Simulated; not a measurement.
A trial cell of AlRu was relaxed with PBE (plane waves to 420 eV, PAW, scalar-relativistic).

Before: I2₁3 (No. 199), cI16; a = b = c = 5.8414 Å, α = β = γ = 90.00°.

After relaxation:

Simulated powder pattern, Cu Kα, λ = 1.54184 Å (kinematic, ideal powder, no thermal factors, no anomalous dispersion; the 24 strongest lines at most, above 1 %, up to 2θ = 90°):

```tsv
2θ (°)	I/Imax (%)
29.74	47
42.57	100
52.79	12
61.77	16
70.05	15
77.91	32
```

Task: Identify the relaxed structure from its pattern: crystal system, space group and cell.

Result: Cubic, Pm-3m (No. 221), cP2, CsCl type; a = b = c = 3.0037 Å, α = β = γ = 90.00°. Sites: Ru 1a (0.000, 0.000, 0.000); Al 1b (0.500, 0.500, 0.500).

Task: Index the strongest lines.

Result: 29.74° (100), 42.57° (110), 61.77° (200), 70.05° (210), 77.91° (211).

No spin polarisation in the result.

The run could not lose the symmetry of its start; a randomly shaken copy of 4 atoms returns to this structure.
